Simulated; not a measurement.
Starting cell, Sn (beta-Sn type, space group I4_1/amd):

```
CELL_PARAMETERS angstrom
     -2.91651     2.91651     1.57919
      2.91651    -2.91651     1.57919
      2.91651     2.91651    -1.57919
ATOMIC_POSITIONS crystal
  Sn 0.75000 0.25000 0.50000
  Sn 0.00000 0.00000 0.00000
```

Scan: atom 2 (Sn, nearest neighbour Sn at 3.022 Å; its periodic images, 3.2 Å or more away, move with it) is displaced towards the nearest neighbour, direction (0.000, -0.965, 0.261) in Cartesian axes, by s. The other atoms stay.

Method: PBEsol (plane waves to 420 eV, PAW, scalar-relativistic). k mesh 13×13×13 (Γ-centred), Fermi-Dirac smearing 0.05 eV. Compression counts positive. With partly filled bands, energies and forces of such displacements shift with the k mesh and the smearing. F∥ is the force on the atom along that direction. F⊥ is the part of the force across the line. Sn was relaxed with its symmetry unable to fall.

```csv
s (Å),|F⊥| (eV/Å),F∥ (eV/Å),P (GPa)
-0.910,5.415,6.886,[?]
-0.728,3.129,4.240,11.9
-0.546,1.659,2.542,6.3
-0.364,0.755,1.386,2.7
-0.182,0.249,0.628,0.7
0.000,0.000,0.000,0.0
0.182,0.094,-0.780,0.7
0.364,0.102,[?],3.2
0.546,0.078,-4.386,8.0
0.728,0.017,-8.396,16.4
0.910,0.038,-15.536,30.6
```

**Question.** What belongs in the gaps?

**Answer.** 
- -0.910, P (GPa): 19.8
- 0.364, F∥ (eV/Å): -2.067

(A displaced cell: forces are minus the slopes of the energy, force constants its curvatures, and phonons follow from these.)
